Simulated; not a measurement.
AlP in space group P6_222 (No. 180; Al on 3d, P on 3c) at seven volumes, PBE (plane waves, PAW), shape and atoms relaxed at each. One row is withheld.

```tsv
V (Å³/atom)	P (GPa)	gap on the k-mesh (eV)
16.926	10.38	0.79
17.484	6.37	0.88
18.042	2.94	0.92
18.600	0.00	0.95
19.158	?	?
19.716	-4.66	1.01
20.274	-6.49	1.03
```

Q: Fit the shown pressures and predict the withheld one.

A: P = (3/2)B₀(x^(7/2) − x^(5/2))[1 + (3/4)(B′ − 4)(x − 1)] with x = (V₀/V)^(2/3). Least squares on the six rows gives V₀ = 18.601 Å³/atom, B₀ = 90.3 GPa, B′ = 4.19. At V = 19.158, x = 0.9805 and P = -2.50 GPa. The run itself gave -2.51 GPa.

Q: Do the same for the gap.

A: A parabola in y = ln(V/V₀) gives E_g = 0.96 + (1.2)y + (-5)y² eV; at y = 0.0295 that is 0.99 eV. The run gave 0.98 eV.

A made-up cell: these elements were put on the sites of a structure type; neither database checked (COD, Materials Project) lists it. It is not the phase usual at ambient conditions (space group No. 216). The cell was relaxed with PBE under the symmetry of its start; its stability against distortions is not shown here.

Potentials: the later of the program's two PAW sets.
